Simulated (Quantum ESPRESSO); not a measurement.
Quadrupole interaction in Li6PN (changed cell)

```xyz
8
Lattice="3.9642 0.0000 0.0000 -1.9821 3.4331 0.0000 0.0000 0.0000 6.9581" Properties=species:S:1:pos:R:3 pbc="T T T"
Li     0.0000     0.0000     1.7395
Li     0.0000     0.0000     5.2186
Li     0.0000     2.2888     3.8576
Li     1.9821     1.1444     2.8299
Li     1.9821     1.1444     0.6491
Li     0.0000     2.2888     6.5796
N      0.0000     2.2888     1.7395
P      1.9821     1.1444     5.2186
```
The cell was made here from a computed Materials Project entry: one of 2 P replaced by N, cell and atoms relaxed (PBE without dispersion, pw.x of a modified build of Quantum ESPRESSO, symmetry kept). The parent is Li3P in P6₃/mmc; whether this form has been observed was not checked. The swapped cell is a model, not a known phase. Stability against distortions was not tested.

Principal values are ordered |Vxx| ≤ |Vyy| ≤ |Vzz|, η = (Vxx − Vyy)/Vzz, and C_Q = eQVzz/h is given by its size. Cores are frozen. Against all-electron runs on small test molecules, this scheme's |Vzz| missed by +6 % on Li, under 1 % on N. P had no test against all-electron runs. Static lattice: thermal averaging is not included.

Quadrupole moments taken as inputs (sizes, barn, from the tables of PySCF and pymatgen): ⁷Li 0.0401, ¹⁴N 0.0204.

What do the calculations give at each independent site (field gradients by PBE PAW (JTH datasets; density from pw.x of Quantum ESPRESSO, gradients reconstructed from it by a script), 25 Ha, k-mesh 6×6×3 through Γ)?


```json
[
 {"site": "Li1 (atom 1)", "site symmetry": "-6m2", "Vzz (10²¹ V/m²)": "0.35", "η_Q": "0.00", "∣C_Q∣ (MHz)": "0.34 (⁷Li)"},
 {"site": "Li2 (atom 2)", "site symmetry": "-6m2", "Vzz (10²¹ V/m²)": "0.36", "η_Q": "0.00", "∣C_Q∣ (MHz)": "0.35 (⁷Li)"},
 {"site": "Li3 (atoms 3, 6)", "site symmetry": "3m", "Vzz (10²¹ V/m²)": "-0.28", "η_Q": "0.00", "∣C_Q∣ (MHz)": "0.27 (⁷Li)"},
 {"site": "Li4 (atoms 4, 5)", "site symmetry": "3m", "Vzz (10²¹ V/m²)": "under 0.2", "η_Q": "–", "∣C_Q∣ (MHz)": "under 0.19 (⁷Li)"},
 {"site": "N (atom 7)", "site symmetry": "-6m2", "Vzz (10²¹ V/m²)": "-1.48", "η_Q": "0.00", "∣C_Q∣ (MHz)": "0.73 (¹⁴N)"},
 {"site": "P (atom 8)", "site symmetry": "-6m2", "Vzz (10²¹ V/m²)": "3.07", "η_Q": "0.00", "∣C_Q∣ (MHz)": "–"}
]
```
